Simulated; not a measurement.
SrAlSi:
```
CELL_PARAMETERS angstrom
      4.27042     0.00000     0.00000
     -2.13521     3.69829     0.00000
      0.00000     0.00000     4.73504
ATOMIC_POSITIONS crystal
  Sr 0.00000 0.00000 0.00000
  Al 0.66667 0.33333 0.50000
  Si 0.33333 0.66667 0.50000
```

Relaxed with PBE.

**Question.** Map the electron localisation function on the plane through (0.000, 0.000, 0.000) spanned by u = [0, 0, 1] and v = [1, -1, 0] in lattice vectors, from DFT-PBE with PAW potentials.

**Answer.** x is the fraction of u, y of v (the angle between them is 90°; rows are the nearest grid lines); atoms in the plane: Sr at (0.00, 0.00), Al at (0.50, 0.67), Si at (0.50, 0.33).
```
|0169983000000000003899610|
|6799962000111110002699976|
|9999841001111111001489999|
|8764100122333332210014678|
|3321001234444444321001233|
|0001235555433345555321000|
|2335677763100013677765332|
|4456777751004001577776544|
|4456778751022201578776544|
|4456777762000002677776544|
|2234567888776778887654322|
|1123567889999999887653211|
|1123467899999999987643211|
|1123578899988899988753211|
|1134688886433346888864311|
|1235788875335335788875321|
|1134688886333336888864311|
|1124678887533357888764211|
|0001246788777778876421000|
|3321001356666666531001233|
|8764100134455544310014678|
|9999841001122211001489999|
|6799962000111110002699976|
|0169983000000000003899610|
```
Scale: ten equal steps from -0.004 (start of '0') to 0.892 (end of '9'), in the order '0123456789'; x runs from 0.000 to 1.00, y from 0.000 (bottom) to 1.00 (top).

The density is the valence pseudo-density with augmentation charge, so density and ELF within about 1 Å of a nucleus are not all-electron values.

Space group P-6m2. The workflow started from a Materials Project entry (that database holds measured and hypothetical structures alike); the Crystallography Open Database copy checked does not list it. With Al and Si taken as one species the cell has the higher symmetry P6/mmm, so it may be an ordered model of a mixed-site phase. Whether it is the stable phase at ambient conditions was not checked. The PBE relaxation kept the symmetry of its start; of distortions, only those at the zone centre were tested.

Potentials: the later of the program's two PAW sets.
